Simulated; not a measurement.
Input:

Input:
```yaml
crystal:
  lattice:
    - [0.0, 3.0224539176, 3.0224539176]
    - [3.0224539176, 0.0, 3.0224539176]
    - [3.0224539176, 3.0224539176, 0.0]
  atoms:
    - { symbol: Ba, position: [0.0, 0.0, 0.0] }
    - { symbol: F, position: [0.25, 0.25, 0.25] }
    - { symbol: F, position: [0.75, 0.75, 0.75] }
kpoints:
  mp_grid: { grid: [8, 8, 8] }
basis: { xc_grid: 2 }
hamiltonian:
  xc: lda
  pseudopotentials: { kind: paw }
scf:
  occupations: { method: gaussian, width: 0.01 }
relax:
  f_tol: 0.002
  max_steps: 60
  cell: { stress_tol: 0.015 }
output: { eigenvalues: true }
```

Output (shortened):

```
Pseudopotential: Ba, paw, valence charge 10
Pseudopotential: F, paw, valence charge 7
Functional definition: SPW92
Crystal: 3 atoms, lattice volume = 55.222 Å³
Basis set: ecut = 420 eV, 1067 PW (Γ), exchange–correlation on 60×60×60 points (8 copies of the dense FFT grid, shifted against one another)
Bands: 16, of which v1, the nominal top of the filled ones, is band 12 counted from 1 (11 counted from 0)
Symmetry: 48 space group operations
Space group: Fm-3m (ITA 225), of the structure as read, at distance tolerance 3.8e-5 Å
k-points: 29 of 512
SCF iter   1: F=—  HF=-7373.382351 eV  |F-HF|=—  |Δ(HF+E_count)|=         —  Δρ=1.68e-2  dr2=1.16e-1  ethr=1.77e-3  ⟨swp⟩=7.7  Hψ=3272  notcnv=0
preconditioner: auto → none
SCF iter   2: F=—  HF=-7373.361177 eV  |F-HF|=—  |Δ(HF+E_count)|=   2.12e-2  Δρ=1.12e-2  dr2=3.80e-2  ethr=4.83e-4  ⟨swp⟩=2.7  Hψ=1156  notcnv=0
SCF iter   3: F=—  HF=-7373.349810 eV  |F-HF|=—  |Δ(HF+E_count)|=   1.14e-2  Δρ=1.46e-3  dr2=5.57e-4  ethr=1.58e-4  ⟨swp⟩=2.3  Hψ=781  notcnv=0
SCF iter   4: F=—  HF=-7373.349661 eV  |F-HF|=—  |Δ(HF+E_count)|=   1.49e-4  Δρ=1.40e-4  dr2=4.47e-6  ethr=2.32e-6  ⟨swp⟩=2.6  Hψ=1028  notcnv=0
SCF iter   5: F=—  HF=-7373.349659 eV  |F-HF|=—  |Δ(HF+E_count)|=   1.64e-6  Δρ=1.20e-5  dr2=6.66e-8  ethr=1.86e-8  ⟨swp⟩=2.0  Hψ=784  notcnv=0
SCF iter   6: F=-7373.349659 eV  HF=-7373.349659 eV  |F-HF|=1.06e-9  |Δ(HF+E_count)|=   2.71e-8  Δρ=2.92e-6  dr2=2.36e-9  ethr=2.77e-10  ⟨swp⟩=3.2  Hψ=1976  notcnv=0
SCF 1 converged in 6 iterations: F = -7373.349659 eV  dr2 = 2.36e-9
relax step   1: F+E_penalty+E_count = -7373.34965921 eV  Δ(F+E_penalty+E_count) = +0.000e0 eV  max|allowed force component| = 1.850e-17 eV/Å  Δτ_max = 0.0000 Å  P = -0.017 GPa  Ω = 55.222 Å³  (6 SCF iters, dr2 threshold 1.00e-7 eV, accepted)
Crystal: 3 atoms, lattice volume = 55.195 Å³
iter 1 solved again at ethr=3.48e-9 eV; its pass at ethr=3.10e-3 eV (dr2=8.36e-7 eV) is discarded
SCF iter   1: F=—  HF=-7373.349763 eV  |F-HF|=—  |Δ(HF+E_count)|=         —  Δρ=3.38e-5  dr2=9.04e-7  ethr=3.48e-9  ⟨swp⟩=2.0  Hψ=3248  notcnv=0
preconditioner: auto → none
SCF iter   2: F=—  HF=-7373.349763 eV  |F-HF|=—  |Δ(HF+E_count)|=   2.14e-7  Δρ=3.28e-5  dr2=2.85e-7  ethr=3.48e-9  ⟨swp⟩=2.9  Hψ=791  notcnv=0
SCF iter   3: F=—  HF=-7373.349762 eV  |F-HF|=—  |Δ(HF+E_count)|=   6.38e-8  Δρ=7.31e-6  dr2=3.03e-8  ethr=1.19e-9  ⟨swp⟩=2.1  Hψ=700  notcnv=0
SCF iter   4: F=—  HF=-7373.349762 eV  |F-HF|=—  |Δ(HF+E_count)|=   1.80e-9  Δρ=1.95e-6  dr2=1.78e-9  ethr=1.26e-10  ⟨swp⟩=2.1  Hψ=678  notcnv=0
SCF iter   5: F=-7373.349762 eV  HF=-7373.349762 eV  |F-HF|=2.00e-11  |Δ(HF+E_count)|=  4.83e-10  Δρ=2.00e-7  dr2=2.08e-11  ethr=3.11e-12  ⟨swp⟩=4.0  Hψ=1608  notcnv=0
SCF 2 converged in 5 iterations: F = -7373.349762 eV  dr2 = 2.08e-11
relax step   2: F+E_penalty+E_count = -7373.34976244 eV  Δ(F+E_penalty+E_count) = -1.032e-4 eV  max|allowed force component| = 6.785e-17 eV/Å  Δτ_max = 0.0000 Å  P = +0.021 GPa  Ω = 55.195 Å³  energy of the carried Pulay correction = +1.036e-4 eV  (5 SCF …
Crystal: 3 atoms, lattice volume = 55.210 Å³
iter 1 solved again at ethr=9.82e-10 eV; its pass at ethr=3.10e-3 eV (dr2=2.36e-7 eV) is discarded
SCF iter   1: F=—  HF=-7373.349706 eV  |F-HF|=—  |Δ(HF+E_count)|=         —  Δρ=1.80e-5  dr2=2.55e-7  ethr=9.82e-10  ⟨swp⟩=2.0  Hψ=3245  notcnv=0
preconditioner: auto → none
SCF iter   2: F=—  HF=-7373.349706 eV  |F-HF|=—  |Δ(HF+E_count)|=   6.02e-8  Δρ=1.77e-5  dr2=8.13e-8  ethr=9.82e-10  ⟨swp⟩=2.7  Hψ=770  notcnv=0
SCF iter   3: F=—  HF=-7373.349706 eV  |F-HF|=—  |Δ(HF+E_count)|=   1.77e-8  Δρ=4.07e-6  dr2=8.92e-9  ethr=3.39e-10  ⟨swp⟩=2.1  Hψ=710  notcnv=0
SCF iter   4: F=—  HF=-7373.349706 eV  |F-HF|=—  |Δ(HF+E_count)|=  4.72e-10  Δρ=1.11e-6  dr2=5.46e-10  ethr=3.72e-11  ⟨swp⟩=2.1  Hψ=672  notcnv=0
SCF iter   5: F=—  HF=-7373.349706 eV  |F-HF|=—  |Δ(HF+E_count)|=  1.40e-10  Δρ=1.17e-7  dr2=6.91e-12  ethr=2.27e-12  ⟨swp⟩=2.3  Hψ=733  notcnv=0
SCF iter   6: F=-7373.349706 eV  HF=-7373.349706 eV  |F-HF|=9.09e-13  |Δ(HF+E_count)|=  8.19e-12  Δρ=7.63e-9  dr2=3.31e-14  ethr=1.00e-12  ⟨swp⟩=4.9  Hψ=1795  notcnv=0
SCF 3 converged in 6 iterations: F = -7373.349706 eV  dr2 = 3.31e-14
relax step   3: F+E_penalty+E_count = -7373.34970620 eV  Δ(F+E_penalty+E_count) = -4.699e-5 eV  max|allowed force component| = 1.966e-17 eV/Å  Δτ_max = 0.0000 Å  P =  0.000 GPa  Ω = 55.210 Å³  energy of the carried Pulay correction = +4.633e-5 eV  (6 SCF iters, accepted)
Crystal: 3 atoms, lattice volume = 55.210 Å³
iter 1 solved again at ethr=4.50e-7 eV; its pass at ethr=3.10e-3 eV (dr2=1.08e-4 eV) is discarded
SCF iter   1: F=—  HF=-7373.349706 eV  |F-HF|=—  |Δ(HF+E_count)|=         —  Δρ=1.82e-6  dr2=1.32e-9  ethr=4.50e-7  ⟨swp⟩=2.8  Hψ=4340  notcnv=0
preconditioner: auto → none
SCF iter   2: F=—  HF=-7373.349706 eV  |F-HF|=—  |Δ(HF+E_count)|=   2.12e-7  Δρ=3.05e-6  dr2=3.42e-9  ethr=5.51e-12  ⟨swp⟩=3.2  Hψ=1165  notcnv=0
SCF iter   3: F=—  HF=-7373.349706 eV  |F-HF|=—  |Δ(HF+E_count)|=  8.29e-10  Δρ=1.12e-6  dr2=4.82e-10  ethr=5.51e-12  ⟨swp⟩=2.0  Hψ=637  notcnv=0
SCF iter   4: F=—  HF=-7373.349706 eV  |F-HF|=—  |Δ(HF+E_count)|=  1.06e-10  Δρ=5.15e-7  dr2=1.05e-10  ethr=2.01e-12  ⟨swp⟩=2.1  Hψ=625  notcnv=0
SCF iter   5: F=—  HF=-7373.349706 eV  |F-HF|=—  |Δ(HF+E_count)|=  1.55e-11  Δρ=3.80e-7  dr2=5.72e-11  ethr=1.00e-12  ⟨swp⟩=1.0  Hψ=464  notcnv=0
SCF iter   6: F=—  HF=-7373.349706 eV  |F-HF|=—  |Δ(HF+E_count)|=  7.28e-12  Δρ=2.23e-7  dr2=1.99e-11  ethr=1.00e-12  ⟨swp⟩=1.0  Hψ=464  notcnv=0
SCF iter   7: F=—  HF=-7373.349706 eV  |F-HF|=—  |Δ(HF+E_count)|=  4.55e-12  Δρ=1.04e-7  dr2=4.28e-12  ethr=1.00e-12  ⟨swp⟩=1.0  Hψ=464  notcnv=0
SCF iter   8: F=-7373.349706 eV  HF=-7373.349706 eV  |F-HF|=2.73e-12  |Δ(HF+E_count)|=  3.64e-12  Δρ=3.43e-8  dr2=4.66e-13  ethr=1.00e-12  ⟨swp⟩=5.0  Hψ=1753  notcnv=0
SCF 4 converged in 8 iterations: F = -7373.349706 eV  dr2 = 4.66e-13
relax step   4: F+E_penalty+E_count = -7373.34970620 eV  Δ(F+E_penalty+E_count) = +0.000e0 eV  max|allowed force component| = 2.467e-17 eV/Å  Δτ_max = 0.0000 Å  P = -0.002 GPa  Ω = 55.210 Å³  stress off target by 1.53e-3 GPa  SCF on the basis re-selected at …
basis re-selected at this cell: Δ(F+E_penalty+E_count) = +0.000e0 eV, ΔP = -0.001 GPa vs the last step
the relaxation is at rest under the 48 symmetry operations that the run kept from its start: a minimum is not shown …
SCF converged after 8 iterations
Stability not checked: this state was not tested for a lower state beside it, because too few of the mixer's solves of this state at the end of the SCF gave a …
Free energy (F): -7373.349706 eV
Harris-Foulkes:  -7373.349706 eV  (|F-HF|=2.73e-12)
Internal energy: -7373.349706 eV  (E = F + TS)
E sigma→0 (E₀):  -7373.349706 eV
Fermi energy:    6.842904 eV
--- Per-component energies (eV) ---
  E_band       = -91.481807
  E_kinetic    = 582.252109
  E_local      = -1495.736967  (includes V_loc(G=0)·N_el)
  E_nonlocal   = 211.538220
  E_hartree    = 561.916962
  E_xc         = -325.218349
  E_vxc        = -340.792547  (∫ρ·V_xc dr)
  E_paw        = -5432.623988  (= ΣΔE_a)
  E_vpaw       = -172.580616  (= ΣTr[D̂ρ^β])
  E_aug_tail   = 0.004041  (compensation charges beyond the density's cutoff)
  E_ewald      = -1475.990754
  E_core_change = 0.509019  (= ΣΔE_core)
  E_smearing   =  0.000000  (= −TS)
  E_closure    = 0.000000  (closes the sum)
  Σ components = -7373.349706   (vs F -7373.349706, Δ=0.00e0)
  [band-id]    e_kinetic+e_local+e_nonlocal+2·e_hartree+e_vxc+e_vpaw+e_augmentation_tail = -91.481835   (vs E_band -91.481807, Δ=-2.83e-5)
--- Forces (eV/Å), atoms counted from 1 ---
  atom   1  Ba     0.00000000     0.00000000     0.00000000
  atom   2  F      0.00000000     0.00000000     0.00000000
  atom   3  F      0.00000000     0.00000000     0.00000000
  max |Σ_I F_I| component: 2.08e-17 eV/Å
--- Stress (GPa, compression-positive) ---
       -0.001528       0.000000       0.000000
        0.000000      -0.001528       0.000000
        0.000000       0.000000      -0.001528
  P = ⅓ Tr σ = -0.0015 GPa (-0.015 kbar)
--- Band table (eV; the first three rows and the last of 29) ---
  k-point 0: bands = ["-19.2792", "-15.2060", "-15.0313", "-3.9436", "-3.9436", "-3.9436", "1.6649", "1.6649", "1.6649", "3.2941", "3.2941", "3.2941", "10.2257", "12.9055", "12.9055", "15.4766"]
  k-point 1: bands = ["-19.2351", "-15.2253", "-15.0895", "-3.9864", "-3.9804", "-3.9804", "1.7441", "1.7441", "1.8704", "3.1725", "3.2773", "3.2773", "10.6045", "12.8844", "12.8844", "15.2478"]
  k-point 2: bands = ["-19.1224", "-15.3065", "-15.2022", "-4.0749", "-4.0655", "-4.0655", "1.9207", "1.9207", "2.3563", "2.9332", "3.2525", "3.2525", "11.4480", "12.8653", "12.8653", "14.6732"]
  k-point 28: bands = ["-18.8214", "-15.4995", "-15.4995", "-4.5466", "-4.1030", "-4.1030", "2.0174", "2.8599", "3.0272", "3.0685", "3.0685", "3.1212", "10.8966", "13.5750", "13.7670", "13.7670"]
--- Relaxed structure (3 steps of the walk, 2 accepted, 1 SCFs on fresh bases) ---
  F+E_penalty+E_count = -7373.34970620 eV   max|allowed force component| = 2.467e-17 eV/Å   (the final SCF, on the basis selected at the relaxed cell)
  cell:  # Å, volume = 55.2095 Å³
    - [0.0, 3.0222337559234496, 3.0222337559234496]
    - [3.0222337559234496, 0.0, 3.0222337559234496]
    - [3.0222337559234496, 3.0222337559234496, 0.0]
  atoms:
    - { symbol: Ba, position: [0.0, 0.0, 0.0] }
    - { symbol: F, position: [0.25, 0.25, 0.25] }
    - { symbol: F, position: [0.75, 0.75, 0.75] }
```

Cost: very roughly 8 core-seconds on shared cores.

The LDA relaxation kept the symmetry of its start. Scalar-relativistic: spin–orbit coupling is off unless named, which matters more the heavier the elements.

Potentials: the later of the program's two PAW sets.

The program is a plane-wave DFT code.
